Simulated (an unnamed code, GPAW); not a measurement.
**SbPb: 3 runs at one level of theory**

```
Pb Sb
1.0
     0.00000    3.16124    3.16124
     3.16124    0.00000    3.16124
     3.16124    3.16124    0.00000
Pb Sb
1 1
Direct
  0.00000 0.00000 0.00000
  0.50000 0.50000 0.50000
```

The cell comes from a database or a generator and needn't be the stable form of this composition.

Alike in all runs: task single point; functional PBEsol; k mesh 7 × 7 × 7; occupations gaussian, width 0.1 eV; no spin polarisation; no spin-orbit coupling. Pressure is positive in compression and, in plane waves, holds the error of the finite cutoff, which the unnamed code's Pulay term estimates and takes out.

```csv
program and potentials,plane-wave cutoff (eV),notes,pressure (GPa)
"unnamed code, unnamed-code PAW",420,"potentials made for PBE, which the unnamed code adapts in part; Pulay term of +0.02 GPa included",-1.34
"GPAW, PAW data sets generated for this functional",600,-,-1.65
"unnamed code, all-electron LAPW, scalar-relativistic",-,-,?
```

Problem. Estimate from the other rows what the run with the unnamed code, all-electron LAPW, scalar-relativistic gave.

Solution. Pressure -1.32 GPa. The other rows, which needn't bracket it: pressure -1.65 to -1.34.

Wall times with 2 atoms in the input: PBEsol single point in the unnamed code (2 runs), 1.7 to 7.8 s each. They ran on one thread of various Arm Neoverse and Intel Xeon processors. Each time covers all that its run computed. The hosts were shared, and the unnamed code was a development build.
